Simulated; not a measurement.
NbAgO3 (cubic perovskite, Pm-3m) at seven volumes, DFT-HSE06 with PAW potentials, scaled uniformly. One row is withheld.

| V (Å³/atom) | P (GPa) |
|---|---|
| 11.221 | 25.10 |
| 11.590 | 15.33 |
| 11.960 | 7.04 |
| 12.330 | -0.01 |
| 12.700 | -6.00 |
| 13.070 | ? |
| 13.440 | -15.41 |

Question: Fit the shown pressures and predict the withheld one.

Answer: P = (3/2)B₀(x^(7/2) − x^(5/2))[1 + (3/4)(B′ − 4)(x − 1)] with x = (V₀/V)^(2/3). Least squares on the six rows gives V₀ = 12.329 Å³/atom, B₀ = 216 GPa, B′ = 4.43. At V = 13.070, x = 0.9618 and P = -11.08 GPa. The run itself gave -11.09 GPa.

The first step of the workflow began from a Materials Project structure, measured or hypothetical; the Crystallography Open Database copy checked does not list it. COD files the formula under space group No. 57, so this cell is another polymorph or a model. Its standing as an ambient phase is unchecked. The HSE06 relaxation kept the symmetry of its start; whether a distortion lowers the energy is not shown. The run is not spin-polarised.

Potentials: the later of the program's two PAW sets.
